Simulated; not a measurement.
CsPH2O4 in space group P2_1 (No. 4; Pearson symbol mP16) at seven volumes, PBEsol (plane waves, PAW), shape and atoms relaxed at each. One row is withheld.

```json
[
 {"V (Å³/atom)": "13.225", "P (GPa)": "2.48", "gap on the k-mesh (eV)": "5.65"},
 {"V (Å³/atom)": "13.661", "P (GPa)": "1.52", "gap on the k-mesh (eV)": "5.52"},
 {"V (Å³/atom)": "14.097", "P (GPa)": "0.71", "gap on the k-mesh (eV)": "5.40"},
 {"V (Å³/atom)": "14.533", "P (GPa)": "0.00", "gap on the k-mesh (eV)": "5.28"},
 {"V (Å³/atom)": "14.969", "P (GPa)": "-0.57", "gap on the k-mesh (eV)": "5.17"},
 {"V (Å³/atom)": "15.405", "P (GPa)": "?", "gap on the k-mesh (eV)": "?"},
 {"V (Å³/atom)": "15.841", "P (GPa)": "-1.44", "gap on the k-mesh (eV)": "4.97"}
]
```

Question: Fit the shown pressures and predict the withheld one.

Answer: P = (3/2)B₀(x^(7/2) − x^(5/2))[1 + (3/4)(B′ − 4)(x − 1)] with x = (V₀/V)^(2/3). Least squares on the six rows gives V₀ = 14.541 Å³/atom, B₀ = 20.8 GPa, B′ = 4.87. At V = 15.405, x = 0.9623 and P = -1.04 GPa. The run itself gave -1.05 GPa.

Question: Do the same for the gap.

Answer: A parabola in y = ln(V/V₀) gives E_g = 5.28 + (-3.8)y + (2)y² eV; at y = 0.0577 that is 5.07 eV. The run gave 5.07 eV.

The workflow started from a Materials Project entry (that database holds measured and hypothetical structures alike); the Crystallography Open Database files this formula in space group No. 4, but the cells were not matched. Its standing as an ambient phase is unchecked. The cell was relaxed with PBEsol under the symmetry of its start; of distortions, only those at the zone centre were tested. Spin–orbit coupling is left out wherever it is not named.

Potentials: the later of the program's two PAW sets.
